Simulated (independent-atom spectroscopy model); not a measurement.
Simulated microprobe data: single-scattering Monte Carlo (8000 tracks, Dirac elastic cross sections, Joy-Luo stopping), k-ratios against notional pure-element standards, absorption on the way out, no fluorescence or Coster-Kronig feeding. H to Be give no line.

Q: At 15 keV and take-off angle 40° a compound of density 6.49 g/cm³ gives the k-ratios La Lα 0.474, Zn Kα 0.525. It holds only these elements. What is its simplest formula?

A: The composition follows by iterating the matrix correction: LaZn₂, with mass fractions La 51.5 %, Zn 48.5 %. The matrix corrections, mass fraction over k-ratio, are La 1.09, Zn 0.92; the escaping fractions of the generated X-rays are La 0.94, Zn 0.97.

Run: 0.50 s of CPU time on 1 thread of Intel(R) Xeon(R) Processor @ 2.60GHz (shared host), peak memory 0.87 GiB. The time includes the standards where they had not yet been cached.
